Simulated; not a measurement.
**F started on a P site in zincblende InP, 64 atoms, charge −1**

Computed with an electronic-structure code, DFT, r2SCAN, PAW, plane waves.

Input:

```yaml
crystal:
  lattice:
    - [11.756020, 0.000000, 0.000000]
    - [0.000000, 11.756020, 0.000000]
    - [0.000000, 0.000000, 11.756020]
  atoms:
    - { symbol: In, position: [0.001050, 0.000733, 0.996218] }
    - { symbol: In, position: [0.995773, 0.995459, 0.501724] }
    - { symbol: In, position: [0.004825, 0.500297, 0.998305] }
    - { symbol: In, position: [0.998868, 0.502671, 0.495475] }
    - { symbol: In, position: [0.500620, 0.004516, 0.998321] }
    - { symbol: In, position: [0.502966, 0.998559, 0.495479] }
    - { symbol: In, position: [0.501072, 0.500760, 0.000059] }
    - { symbol: In, position: [0.530720, 0.530406, 0.503526], spin: 0.2 }
    - { symbol: In, position: [0.250920, 0.250617, 0.996210] }
    - { symbol: In, position: [0.256844, 0.256548, 0.502012] }
    - { symbol: In, position: [0.245898, 0.751001, 0.998606] }
    - { symbol: In, position: [0.251405, 0.747944, 0.495067] }
    - { symbol: In, position: [0.751311, 0.245602, 0.998602] }
    - { symbol: In, position: [0.748243, 0.251113, 0.495060] }
    - { symbol: In, position: [0.750840, 0.750543, 0.000587] }
    - { symbol: In, position: [0.715868, 0.715549, 0.511536], spin: 0.2 }
    - { symbol: In, position: [0.250333, 0.001479, 0.249050] }
    - { symbol: In, position: [0.250925, 0.999552, 0.745384] }
    - { symbol: In, position: [0.252275, 0.500960, 0.250241] }
    - { symbol: In, position: [0.253532, 0.498349, 0.742611] }
    - { symbol: In, position: [0.750447, 0.997379, 0.251734] }
    - { symbol: In, position: [0.753597, 0.996345, 0.741384] }
    - { symbol: In, position: [0.754345, 0.497400, 0.246318] }
    - { symbol: In, position: [0.755802, 0.496352, 0.763556], spin: 0.2 }
    - { symbol: In, position: [0.001793, 0.250021, 0.249043] }
    - { symbol: In, position: [0.999828, 0.250654, 0.745385] }
    - { symbol: In, position: [0.997696, 0.750142, 0.251707] }
    - { symbol: In, position: [0.996634, 0.753304, 0.741392] }
    - { symbol: In, position: [0.501256, 0.251972, 0.250225] }
    - { symbol: In, position: [0.498656, 0.253232, 0.742639] }
    - { symbol: In, position: [0.497705, 0.754043, 0.246318] }
    - { symbol: In, position: [0.496595, 0.755546, 0.763618], spin: 0.2 }
    - { symbol: P, position: [0.125788, 0.125480, 0.121806] }
    - { symbol: P, position: [0.125917, 0.125633, 0.620076] }
    - { symbol: P, position: [0.124611, 0.625823, 0.126293] }
    - { symbol: P, position: [0.125192, 0.625150, 0.621857] }
    - { symbol: P, position: [0.626138, 0.124306, 0.126301] }
    - { symbol: P, position: [0.625435, 0.124889, 0.621844] }
    - { symbol: P, position: [0.625713, 0.625411, 0.124425] }
    - { symbol: P, position: [0.374920, 0.374631, 0.123129] }
    - { symbol: P, position: [0.389058, 0.388735, 0.614757] }
    - { symbol: P, position: [0.373176, 0.877675, 0.119562] }
    - { symbol: P, position: [0.378937, 0.871080, 0.621790] }
    - { symbol: P, position: [0.877984, 0.372868, 0.119560] }
    - { symbol: P, position: [0.871382, 0.378648, 0.621762] }
    - { symbol: P, position: [0.876690, 0.876397, 0.123518] }
    - { symbol: P, position: [0.861704, 0.861412, 0.611473] }
    - { symbol: P, position: [0.375622, 0.126008, 0.374286] }
    - { symbol: P, position: [0.375621, 0.126342, 0.869420] }
    - { symbol: P, position: [0.378448, 0.625278, 0.372036] }
    - { symbol: P, position: [0.371184, 0.623050, 0.876098] }
    - { symbol: P, position: [0.876124, 0.124781, 0.373874] }
    - { symbol: P, position: [0.875061, 0.123318, 0.869250] }
    - { symbol: P, position: [0.870066, 0.626715, 0.375164] }
    - { symbol: P, position: [0.880002, 0.628788, 0.876093] }
    - { symbol: P, position: [0.126301, 0.375319, 0.374288] }
    - { symbol: P, position: [0.126657, 0.375310, 0.869419] }
    - { symbol: P, position: [0.125088, 0.875818, 0.373863] }
    - { symbol: P, position: [0.123628, 0.874745, 0.869238] }
    - { symbol: P, position: [0.625573, 0.378142, 0.372025] }
    - { symbol: P, position: [0.623371, 0.370899, 0.876096] }
    - { symbol: P, position: [0.627023, 0.869749, 0.375183] }
    - { symbol: P, position: [0.629095, 0.879706, 0.876083] }
    - { symbol: F, position: [0.619032, 0.618770, 0.732802], spin: 0.2 }
  symmetry: { detect: false }
kpoints:
  mp_grid: { grid: [1, 1, 1], shift: [0.25, 0.25, 0.25] }
hamiltonian:
  xc: r2scan
total_charge: -1
magnetization:
  spin_polarized: true
scf:
  occupations: { method: fermi_dirac, width: 0.01 }
output:
  forces: true
  eigenvalues: true
  populations: true
  charged_corrections: { epsilon: 12.5 }
  eigenstates: { kpoints: [[0.25, 0.25, 0.25]], e_range: [-6.0, 6.0], localisation: true }
```

Started with:

```sh
dft run in.yaml --threads 4 --pin off --max-ram 61750MiB --runs-dir r --events-out ev --progress --plain --backend cuda --devices 0, --max-vram 37GiB
```

The program printed, less machine lines and repeats, with […] for rows cut from tables:

```
Pseudopotentials: kind: paw
Functional definition: r2SCAN
  parameter k0 = 0.174
  parameter k1 = 0.065
  parameter a1 = 4.9479
  exchange = r2scan_x(k0 = k0, k1 = k1, a1 = a1)
  correlation = r2scan_c
Crystal: 64 atoms, lattice volume = 1624.729 Å³
Basis set: ecut = 500 eV, 41347 PW (Γ), exchange–correlation on 360×360×360 points (64 copies of the dense FFT grid, shifted against one another)
Bands: 354, of which v1, the nominal top of the filled ones, is band 290 counted from 1 (289 counted from 0)
Symmetry: 1 space group operations
k-points: 1
Non-local potential: In, projectors of the file, l = 0: 2, l = 1: 2, l = 2: 2, l = 3: 2
Non-local potential: P, projectors of the file, l = 0: 2, l = 1: 2, l = 2: 2
Non-local potential: F, projectors of the file, l = 0: 2, l = 1: 2, l = 2: 1
PAW form: soft (Blöchl's): semilocal exchange-correlation on the pseudo side does not see the compensation charge
PAW frozen core: In, regenerated for the run's functional (the file was generated under x = pbe(κ = 0.804, μ = 0.2195149727645171), c = pbe(β = 0.06672455060314922))
PAW frozen core: P, regenerated for the run's functional (the file was generated under x = pbe(κ = 0.804, μ = 0.2195149727645171), c = pbe(β = 0.06672455060314922))
PAW frozen core: F, regenerated for the run's functional (the file was generated under x = pbe(κ = 0.804, μ = 0.2195149727645171), c = pbe(β = 0.06672455060314922))
PAW one-centre angular grid: In, 590 points (default); XC on 289 of its mesh's 2783 points in the sphere
PAW one-centre angular grid: P, 302 points (default); XC on 160 Gauss nodes
PAW one-centre angular grid: F, 302 points (default); XC on 160 Gauss nodes
Initial density: superposition of atomic densities (chi_scale 0.1, normalization cell, long waves kept (reshape's long-wave potential 0.90 eV rms))
Starting moments: Σ|m| = 1 μB on 5 of 64 sites
Initial wavefunctions: pseudopotential atomic-orbital guess
Functional: x = r2scan, c = r2scan; τ floored in thin density (d = 2e-4 eV/Å³)
SCF iter   1: F=—  HF=-203993.601621 eV  |F-HF|=—  |Δ(HF+E_count)|=         —  Δρ=6.27e-2 (↑6.27e-2 ↓5.91e-2)  dr2=5.62e2  dr2_τ=2.36e0  dr2_m=1.42e-1  M=0.046 μB ∫|m|=0.106 μB  β_m=0.30  ethr=3.10e-3  ⟨swp⟩=8.0  Hψ=2990  notcnv=0
preconditioner: auto → Kerker (q_TF=auto, 2.297 Å⁻¹)  [metal: Δε(μ)=0.002 eV  Ē_g=13.518 eV  σ=0.010 eV  W_gap=0.04  n_scr=340 (ndim 8)  ℏωp=22.2 eV  f_vac=0.000  D(μ)=51.65/eV (n_scr^D=388)]
spin=Collinear: Kerker preconditioning applied to the charge; magnetization (m = ρ↑ − ρ↓) channel mixes plain (no charge-response kernel on spin).
SCF iter   2: F=—  HF=-203946.973388 eV  |F-HF|=—  |Δ(HF+E_count)|=    4.66e1  Δρ=2.19e-2 (↑2.09e-2 ↓2.19e-2)  dr2=5.50e1  dr2_τ=1.51e0  dr2_m=6.22e-2  M=0.333 μB ∫|m|=0.370 μB  β_m=0.30  ethr=3.10e-3  ⟨swp⟩=6.5  Hψ=3298  notcnv=0  defer=99  κ⁻¹=1.0e0(r=1)
SCF iter   3: F=—  HF=-203942.296188 eV  |F-HF|=—  |Δ(HF+E_count)|=    4.68e0  Δρ=1.36e-2 (↑1.33e-2 ↓1.36e-2)  dr2=3.50e1  dr2_τ=4.36e-2  dr2_m=3.11e-2  M=0.494 μB ∫|m|=0.529 μB  β_m=0.30  ethr=3.10e-3  ⟨swp⟩=2.0  Hψ=1408  notcnv=0  defer=112  κ⁻¹=8.2e-3(r=2)
SCF iter   4: F=—  HF=-203938.880864 eV  |F-HF|=—  |Δ(HF+E_count)|=    3.42e0  Δρ=1.09e-2 (↑1.09e-2 ↓1.02e-2)  dr2=1.58e1  dr2_τ=1.04e-1  dr2_m=1.69e-2  M=0.755 μB ∫|m|=0.793 μB  β_m=0.30  ethr=3.10e-3  ⟨swp⟩=7.5  Hψ=1305  notcnv=0  defer=113  κ⁻¹=2.3e-4(r=3)
SCF iter   5: F=—  HF=-203937.512803 eV  |F-HF|=—  |Δ(HF+E_count)|=    1.37e0  Δρ=4.00e-3 (↑4.00e-3 ↓3.78e-3)  dr2=5.29e0  dr2_τ=2.20e-2  dr2_m=1.15e-2  M=0.907 μB ∫|m|=0.953 μB  β_m=0.30  ethr=2.72e-3  ⟨swp⟩=5.0  Hψ=1562  notcnv=0  defer=118  κ⁻¹=1.5e-5(r=4)
SCF iter   6: F=—  HF=-203937.632543 eV  |F-HF|=—  |Δ(HF+E_count)|=   1.20e-1  Δρ=4.07e-3 (↑4.07e-3 ↓3.97e-3)  dr2=5.88e0  dr2_τ=9.12e-3  dr2_m=7.34e-3  M=0.978 μB ∫|m|=1.041 μB  β_m=0.30  ethr=9.14e-4  ⟨swp⟩=1.0  Hψ=590  notcnv=0  defer=118  κ⁻¹=1.5e-5(r=5)
SCF iter   7: F=—  HF=-203936.882618 eV  |F-HF|=—  |Δ(HF+E_count)|=   7.50e-1  Δρ=2.14e-3 (↑2.14e-3 ↓1.76e-3)  dr2=1.28e0  dr2_τ=2.21e-3  dr2_m=5.24e-3  M=0.996 μB ∫|m|=1.078 μB  β_m=0.30  ethr=9.14e-4  ⟨swp⟩=6.5  Hψ=831  notcnv=0  defer=118  κ⁻¹=1.1e-6(r=6)
SCF iter   8: F=—  HF=-203936.776342 eV  |F-HF|=—  |Δ(HF+E_count)|=   1.06e-1  Δρ=1.26e-3 (↑1.26e-3 ↓1.23e-3)  dr2=3.75e-1  dr2_τ=1.12e-3  dr2_m=3.63e-3  M=0.999 μB ∫|m|=1.102 μB  β_m=0.30  ethr=2.22e-4  ⟨swp⟩=5.5  Hψ=1437  notcnv=0  defer=118  κ⁻¹=7.3e-7(r=7)
SCF iter   9: F=—  HF=-203936.781381 eV  |F-HF|=—  |Δ(HF+E_count)|=   5.04e-3  Δρ=9.45e-4 (↑9.45e-4 ↓8.94e-4)  dr2=1.56e-1  dr2_τ=2.53e-4  dr2_m=2.25e-3  M=1.000 μB ∫|m|=1.119 μB  β_m=1.20  ethr=6.48e-5  ⟨swp⟩=5.0  Hψ=1202  notcnv=0  defer=118
Mixer restart at iter 9: flushing history
spin-set hold released at iteration 9 (site moments contracting): the magnetisation degrees of freedom join the quasi-Newton model from the next iteration; the mixer history was flushed
SCF iter  10: F=—  HF=-203936.786770 eV  |F-HF|=—  |Δ(HF+E_count)|=   5.39e-3  Δρ=5.71e-4 (↑5.71e-4 ↓5.50e-4)  dr2=1.21e-1  dr2_τ=1.15e-4  dr2_m=1.05e-4  M=1.000 μB ∫|m|=1.187 μB  β_m=1.20  ethr=2.69e-5  ⟨swp⟩=4.5  Hψ=1042  notcnv=0  defer=118  κ⁻¹=1.0e0(r=1)
preconditioner: auto → Resta (q_TF=auto, 2.297 Å⁻¹)  ε∞=3.5  [insulator: Δε(μ)=0.256 eV  Ē_g=14.010 eV  σ=0.010 eV  W_gap=1.00  n_scr=340 (ndim 8)  ℏωp=22.1 eV  f_vac=0.016  D(μ)=0.00/eV (n_scr^D=0)  ε∞_Penn≈3.5]
spin=Collinear: Resta preconditioning applied to the charge; magnetization (m = ρ↑ − ρ↓) channel mixes plain (no charge-response kernel on spin).
SCF iter  11: F=—  HF=-203936.775058 eV  |F-HF|=—  |Δ(HF+E_count)|=   1.17e-2  Δρ=3.22e-4 (↑3.03e-4 ↓3.22e-4)  dr2=2.53e-2  dr2_τ=8.62e-5  dr2_m=1.15e-4  M=1.000 μB ∫|m|=1.226 μB  β_m=1.20  ethr=2.08e-5  ⟨swp⟩=6.0  Hψ=875  notcnv=0  defer=118  κ⁻¹=1.3e-1(r=2)
SCF iter  12: F=—  HF=-203936.768328 eV  |F-HF|=—  |Δ(HF+E_count)|=   6.73e-3  Δρ=2.20e-4 (↑2.16e-4 ↓2.20e-4)  dr2=4.88e-3  dr2_τ=1.69e-5  dr2_m=2.44e-5  M=1.000 μB ∫|m|=1.209 μB  β_m=1.20  ethr=4.37e-6  ⟨swp⟩=6.0  Hψ=1247  notcnv=0  defer=118  κ⁻¹=2.1e-2(r=3)
SCF iter  13: F=—  HF=-203936.770102 eV  |F-HF|=—  |Δ(HF+E_count)|=   1.77e-3  Δρ=1.11e-4 (↑1.11e-4 ↓1.06e-4)  dr2=1.13e-3  dr2_τ=3.32e-6  dr2_m=2.21e-5  M=1.000 μB ∫|m|=1.196 μB  β_m=1.20  ethr=8.44e-7  ⟨swp⟩=3.0  Hψ=1187  notcnv=0  defer=118  κ⁻¹=7.0e-3(r=4)
SCF iter  14: F=—  HF=-203936.768512 eV  |F-HF|=—  |Δ(HF+E_count)|=   1.59e-3  Δρ=4.81e-5 (↑4.29e-5 ↓4.81e-5)  dr2=1.48e-4  dr2_τ=1.27e-6  dr2_m=2.71e-6  M=1.000 μB ∫|m|=1.202 μB  β_m=1.20  ethr=1.96e-7  ⟨swp⟩=2.5  Hψ=1171  notcnv=0  defer=118  κ⁻¹=1.7e-3(r=5)
SCF iter  15: F=—  HF=-203936.768564 eV  |F-HF|=—  |Δ(HF+E_count)|=   5.23e-5  Δρ=2.39e-5 (↑2.39e-5 ↓2.30e-5)  dr2=3.68e-5  dr2_τ=3.57e-7  dr2_m=5.54e-7  M=1.000 μB ∫|m|=1.205 μB  β_m=1.20  ethr=2.55e-8  ⟨swp⟩=3.0  Hψ=1270  notcnv=0  defer=118  κ⁻¹=3.9e-4(r=6)
SCF iter  16: F=—  HF=-203936.770421 eV  |F-HF|=—  |Δ(HF+E_count)|=   1.86e-3  Δρ=1.05e-5 (↑1.01e-5 ↓1.05e-5)  dr2=6.67e-6  dr2_τ=5.95e-8  dr2_m=1.43e-7  M=1.000 μB ∫|m|=1.204 μB  β_m=1.20  ethr=6.36e-9  ⟨swp⟩=2.5  Hψ=1170  notcnv=0  defer=118  κ⁻¹=5.2e-5(r=7)
SCF iter  17: F=—  HF=-203936.770423 eV  |F-HF|=—  |Δ(HF+E_count)|=   2.21e-6  Δρ=4.67e-6 (↑4.38e-6 ↓4.67e-6)  dr2=1.31e-6  dr2_τ=9.50e-9  dr2_m=4.12e-8  M=1.000 μB ∫|m|=1.203 μB  β_m=1.20  ethr=1.15e-9  ⟨swp⟩=3.0  Hψ=1269  notcnv=0  defer=118  κ⁻¹=1.6e-5(r=8)
SCF iter  18: F=—  HF=-203936.770423 eV  |F-HF|=—  |Δ(HF+E_count)|=   2.13e-7  Δρ=2.25e-6 (↑2.25e-6 ↓2.25e-6)  dr2=2.76e-7  dr2_τ=3.19e-9  dr2_m=1.11e-8  M=1.000 μB ∫|m|=1.203 μB  β_m=1.20  ethr=2.27e-10  ⟨swp⟩=3.0  Hψ=1245  notcnv=0  defer=118  κ⁻¹=4.7e-6(r=8)
SCF iter  19: F=—  HF=-203936.770423 eV  |F-HF|=—  |Δ(HF+E_count)|=   8.90e-8  Δρ=1.21e-6 (↑1.16e-6 ↓1.21e-6)  dr2=6.96e-8  dr2_τ=1.05e-9  dr2_m=2.05e-9  M=1.000 μB ∫|m|=1.203 μB  β_m=1.20  ethr=1.73e-11  ⟨swp⟩=17.5  Hψ=4469  notcnv=0  κ⁻¹=3.7e-6(r=8)
SCF iter  20: F=—  HF=-203936.770423 eV  |F-HF|=—  |Δ(HF+E_count)|=   2.25e-8  Δρ=6.07e-7 (↑6.07e-7 ↓5.78e-7)  dr2=1.74e-8  dr2_τ=2.75e-10  dr2_m=6.05e-10  M=1.000 μB ∫|m|=1.203 μB  β_m=1.20  ethr=1.20e-11  ⟨swp⟩=4.0  Hψ=1731  notcnv=0  κ⁻¹=7.2e-6(r=8)
SCF iter  21: F=-203936.770423 eV  HF=-203936.770423 eV  |F-HF|=1.46e-10  |Δ(HF+E_count)|=   1.33e-8  Δρ=2.97e-7 (↑2.94e-7 ↓2.97e-7)  dr2=5.46e-9  dr2_τ=5.62e-11  dr2_m=9.25e-11  M=1.000 μB ∫|m|=1.203 μB  ethr=3.01e-12  ⟨swp⟩=3.5  Hψ=1462  notcnv=0
SCF 1 converged in 21 iterations: F = -203936.770423 eV  dr2 = 5.46e-9
  greatest PAW one-centre occupation: 0.984 electrons in one spin orbital (limit 2), on the In atom at site 23 (counted from 0), in its partial waves of l = 2
this state was not tested for a lower state beside it, because the mixer in use, unlike msr1, does not test its closes by its own steps (another_mixer; see scf.mixing.algorithm and scf.lower_state_search)
NSCF: frozen V_eff on 1 k-points
SCF converged after 21 iterations
Magnetization: 1.0000 μB (290.0000 up, 289.0000 down)
Absolute magnetization: 1.1929 μB (∫|ρ↑−ρ↓|, with the PAW one-centre terms)
Spin contamination: 0.0045 ħ² per cell (⟨S²⟩ above its minimum at these occupations)
Per-site moments (μB) at R_I (Å): [(0.0003150105977412453, 1.0501265796295038), (0.023465533991237356, 1.055610431656363), (0.004983191641775115, 1.045555721035724), (-0.00012071793108201432, 1.0451644645274492), (0.004980070609431464, 1.045520883225493), (-0.00012058955859555927, 1.0451833318373143), (-2.369593046310665e-5, 1.0461601446757216), (0.09378733618724415, 1.0786299513823425), (0.000620
Free energy (F): -203936.770423 eV
Harris-Foulkes:  -203936.770423 eV  (|F-HF|=1.46e-10)
Internal energy: -203936.770423 eV  (E = F + TS)
E sigma→0 (E₀):  -203936.770423 eV
Entropy (-TS):   -0.000000 eV (-0.000 meV/atom)
Fermi energy:    7.974336 eV
--- Per-component energies (eV) ---
  E_band       = -2093.612325
  E_kinetic    = 10160.215664
  E_local      = -45729.946410  (includes V_loc(G=0)·N_el)
  E_nonlocal   = 12890.955678
  E_hartree    = 18080.162082
  E_xc         = -8314.849622
  E_vxc        = -5539.212694  (∫ρ·V_xc dr)
  E_paw        = -151986.116396  (= ΣΔE_a)
  E_vpaw       = -10369.545511  (= ΣTr[D̂ρ^β])
  E_aug_tail   = 0.001290  (compensation charges beyond the density's cutoff)
  E_vtau       = 333.597054  (kinetic-family band-sum trace: ∫τ·v_τ [+ j·A + Jᵃ·Aᵃ] dr)
  E_ewald      = -39065.242678
  E_core_change = 28.049969  (= ΣΔE_core)
  E_smearing   = -0.000000  (= −TS)
  E_closure    = 0.000000  (closes the sum)
  E_deformation_potential = -12.855618  (in the stress; not in F)
  Σ components = -203936.770423   (vs F -203936.770423, Δ=0.00e0)
--- Forces (eV/Å), atoms counted from 1 ---
  atom   1  In    -0.00374074    -0.00364592     0.00444211
  atom   2  In    -0.01864261    -0.01799313     0.03292464
  atom   3  In     0.00289424     0.00254696     0.00804426
  atom   4  In    -0.00517952     0.01882361    -0.01518986
  atom   5  In     0.00162801     0.00348907     0.00737383
  atom   6  In     0.01784257    -0.00567876    -0.01522895
  atom   7  In     0.00470530     0.00563762    -0.00672279
  atom   8  In     0.01041391     0.01090611     0.03639954
  atom   9  In     0.00259872     0.00151360     0.00480178
  atom  10  In     0.01060917     0.01020157     0.01715147
  atom  11  In     0.00113396    -0.00841610     0.00646430
  atom  12  In     0.00817291    -0.01038779    -0.00372823
  atom  13  In    -0.00826124     0.00035754     0.00664662
  atom  14  In    -0.01068988     0.00684534    -0.00375776
  atom  15  In     0.00089302     0.00058268     0.00596905
  atom  16  In    -0.01129756    -0.01204442     0.05273064
  atom  17  In    -0.00035608    -0.00196211     0.00934232
  atom  18  In    -0.00342227     0.00643673    -0.00245154
  atom  19  In     0.01685265     0.01215076     0.01573504
  atom  20  In     0.01419990     0.00353103    -0.01277821
  atom  21  In    -0.01764871    -0.01768208     0.02498619
  atom  22  In     0.01790587    -0.01007975    -0.02373873
  atom  23  In     0.00622016     0.01262824     0.02298149
  atom  24  In    -0.07067725     0.06364469    -0.02906101
  atom  25  In    -0.00335332    -0.00056702     0.00997866
  atom  26  In     0.00689295    -0.00488493    -0.00232699
  atom  27  In    -0.01889490    -0.01769289     0.02554239
  atom  28  In    -0.01115035     0.01724603    -0.02375462
  atom  29  In     0.01210010     0.01698777     0.01571993
  atom  30  In     0.00416367     0.01345883    -0.01351919
  atom  31  In     0.01288699     0.00584171     0.02357382
  atom  32  In     0.06475700    -0.07321440    -0.02995565
  atom  33  P     -0.00103439    -0.00178102    -0.00450399
  atom  34  P      0.00378929     0.00401503     0.00204069
  atom  35  P     -0.00355861     0.00171941    -0.02730352
  atom  36  P     -0.00057403    -0.00170580     0.00281491
  atom  37  P      0.00197216    -0.00328557    -0.02721092
  atom  38  P     -0.00047861     0.00090363     0.00398567
  atom  39  P     -0.00042028    -0.00038923    -0.01927504
  atom  40  P     -0.00716542    -0.00800939    -0.00567788
  atom  41  P     -0.04302544    -0.04165562     0.00969241
  atom  42  P     -0.00208517     0.00237728    -0.00822543
  atom  43  P      0.01412926    -0.02412657     0.01787657
  atom  44  P      0.00236479    -0.00176994    -0.00765870
  atom  45  P     -0.02581538     0.01499441     0.02027608
  atom  46  P      0.00105033     0.00028717    -0.01236080
  atom  47  P      0.07182894     0.07089714     0.03197508
  atom  48  P     -0.00866853    -0.00849241    -0.00097167
  atom  49  P     -0.00219035    -0.00019652     0.00267345
  atom  50  P     -0.04210333    -0.01077986    -0.04429034
  atom  51  P      0.00637242     0.01522922    -0.00546437
  atom  52  P      0.00888621     0.00762911    -0.00893318
  atom  53  P      0.00103787    -0.00014713    -0.00154936
  atom  54  P      0.03117028    -0.00515358    -0.05667697
  atom  55  P     -0.02096428    -0.02074380    -0.01147465
  atom  56  P     -0.00735965    -0.00856527    -0.00130800
  atom  57  P     -0.00047156    -0.00154329     0.00110117
  atom  58  P      0.00711132     0.00842674    -0.00830640
  atom  59  P     -0.00065145     0.00216558    -0.00009293
  atom  60  P     -0.01055118    -0.04211973    -0.04469641
  atom  61  P      0.01531272     0.00607544    -0.00655149
  atom  62  P     -0.00624874     0.03118956    -0.05693240
  atom  63  P     -0.02041104    -0.02059332    -0.00981938
  atom  64  F      0.00520709     0.00657575     0.12826041
  max |Σ_I F_I| component: 1.19e-5 eV/Å
--- Charged-cell corrections in eV (Makov–Payne, q = -1.000 e, ε = 12.500) ---
  F (periodic)     = -203936.770423  (uncorrected; the corrections below are reported, never added to it)
  E_corr1          = +0.139013  (monopole, q²α_M/2εL)
  F Makov-Payne    = -203936.631410  (F + E_corr1; no measured alignment; for a localised charge, not one spread in a band: unchecked)
--- Band table (eV) ---
  k-point 0 ↑: bands = ["-18.2239", "-8.4217", "-8.3972", "-8.3875", "-8.3515", "-8.3283", "-8.2951", "-8.2726", "-8.2718", "-8.2593", "-8.2500", "-8.2480", "-8.2386", "-8.2382", "-8.2349", "-8.2218", "-8.2181", "-8.2171", "-8.2146", "-8.2098", "-8.2076", "-8.2009", "-8.1936", "-8.1931", "-8.1885", "-8.1821", "-8.1773", "-8.1751", "-8.1652", "-8.1578", "-8.1476", "-8.1412", "-8.1361", "-8.1342", " …
  k-point 0 ↓: bands = ["-18.1929", "-8.4184", "-8.3937", "-8.3838", "-8.3487", "-8.3254", "-8.2922", "-8.2714", "-8.2705", "-8.2577", "-8.2487", "-8.2467", "-8.2366", "-8.2355", "-8.2322", "-8.2195", "-8.2161", "-8.2151", "-8.2118", "-8.2066", "-8.2058", "-8.2000", "-8.1926", "-8.1910", "-8.1866", "-8.1785", "-8.1739", "-8.1723", "-8.1628", "-8.1556", "-8.1453", "-8.1387", "-8.1347", "-8.1319", " …
--- Löwdin populations: 64 sites ---
  site symbol       q [e]    m [muB]
     0     In     12.6691     0.0007
     1     In     12.6956     0.0739
     2     In     12.6733     0.0153
     3     In     12.6706    -0.0011
     4     In     12.6733     0.0153
     5     In     12.6706    -0.0011
     6     In     12.6594    -0.0003
     7     In     12.8484     0.2185
     8     In     12.6704     0.0021
     9     In     12.6909     0.0551
    10     In     12.6773     0.0033
    11     In     12.6710     0.0014
    12     In     12.6773     0.0033
    13     In     12.6710     0.0014
    14     In     12.6608     0.0004
    15     In     12.8756     0.1781
    16     In     12.6697     0.0053
    17     In     12.6751     0.0019
    18     In     12.6749     0.0192
    19     In     12.6721     0.0026
    20     In     12.6760     0.0041
    21     In     12.6725    -0.0007
[…]
    43      P      5.3077     0.0045
    44      P      5.3016     0.0035
    45      P      5.3068     0.0015
    46      P      5.2933     0.0456
    47      P      5.3060    -0.0004
    48      P      5.3072     0.0017
    49      P      5.3049     0.0300
    50      P      5.3023     0.0011
    51      P      5.3054     0.0025
    52      P      5.3072     0.0023
    53      P      5.2935     0.0104
    54      P      5.3142     0.0053
    55      P      5.3060    -0.0004
    56      P      5.3072     0.0017
    57      P      5.3054     0.0025
    58      P      5.3072     0.0023
    59      P      5.3049     0.0300
    60      P      5.3023     0.0011
    61      P      5.2935     0.0104
    62      P      5.3142     0.0053
    63      F      7.5275     0.0112
  spilling = 0.002628 (of n_electrons = 579.000000)
```

Total energies depend on the potentials used, so only differences within one code and one set of settings carry meaning.

The atoms are those of an earlier PBEsol relaxation. One k point and one spin start were run, so the state needn't be the lowest, and an added charge can sit in a band of the host.

Time: 27 s of wall time on one NVIDIA H100 with 4 processor threads, on a host shared with other runs; peak host memory 3.7 GiB.
